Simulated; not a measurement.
Al4C3 (R-3m), relaxed with PBE (plane waves, PAW): a = b = 3.355 Å, c = 25.122 Å, α = β = 90.00°, γ = 120.00°.

```
Quantity        Value
--------------  -----
gap (eV)         1.33
ΔH_f (eV/atom)  -0.09
```

### Question
The same phase is relaxed and computed with r²SCAN in the same code. What are the cell and these values now?

### Answer
a = 3.337 Å, b = 3.337 Å, c = 24.948 Å, α = 90.00°, β = 90.00°, γ = 120.00°.

* **gap (eV)**: 1.71
* **ΔH_f (eV/atom)**: -0.22

Standing as an ambient phase not checked: Al4C3, R-3m (Al on 6c, Al on 6c, C on 6c, C on 3a). All cells were relaxed under the symmetry of their starts (and spin orders); stability against distortions was not tested throughout.

Potentials: the later of the program's two PAW sets.

The program is a plane-wave DFT code.

Formation energies count from the lowest solids of the elements computed at the same level, not from gases.
